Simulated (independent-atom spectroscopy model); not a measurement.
Model calculation of the refractive index n = 1 − δ + i β from Henke atomic scattering factors, independent atoms; the tables cover 30 eV to 30 keV.

The intended calculation: Ba₃SmRuIrO₉, density 7.355 g/cm³, photon energy 929.7 eV.

Q: The run returned δ = 9.352e-01 and β = 5.401e-01. What was wrong with the input?

A: The density was typed in kg/m³, 1000 times too large, and δ and β scale with it. The sound input gives δ = 9.352e-04 and β = 5.401e-04. The typed input was:

```yaml
formula: Ba3SmRuIrO9
density: 7355   # g/cm3
photon_energy: 929.7   # eV
```
